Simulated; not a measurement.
As$_{2}$Pt:
```cif
data_As8Pt4
_chemical_formula_sum 'Pt4 As8'
_space_group_name_H-M_alt 'Pa-3'
_space_group_IT_number 205
_space_group_name_Hall '-P 2ac 2ab 3'
_cell_length_a 6.00938
_cell_length_b 6.00938
_cell_length_c 6.00938
_cell_angle_alpha 90.000
_cell_angle_beta 90.000
_cell_angle_gamma 90.000
loop_
_atom_site_label
_atom_site_type_symbol
_atom_site_symmetry_multiplicity
_atom_site_Wyckoff_symbol
_atom_site_fract_x
_atom_site_fract_y
_atom_site_fract_z
_atom_site_occupancy
Pt1 Pt 4 a 0.00000 0.00000 0.00000 1
As1 As 8 c 0.38395 0.38395 0.38395 1
```

Relaxed with r²SCAN.

### Question
Decompose the optical modes at the zone centre into irreducible representations, and say which are infrared and Raman allowed.

### Answer
Point group m-3: Γ_opt = Ag + 2Au + Eg + 2Eu + 3Tg + 5Tu. Infrared: Tu. Raman: Ag, Eg, Tg.

### Question
Assign frequencies (DFPT, plane-wave PAW r²SCAN; without the LO–TO term).

### Answer
Au 107, Tu 110, Eu 119, Tu 151, Au 174, Tu 181, Eg 206, Tg 216, Tu 234, Eu 240, Tu 246, Tg 255, Ag 272, Tg 288 cm⁻¹.

Symmetry was held in the r²SCAN relaxation. The run is not spin-polarised. Scalar-relativistic: spin–orbit coupling is off unless named, which matters more the heavier the elements.

Potentials: the later of the program's two PAW sets.
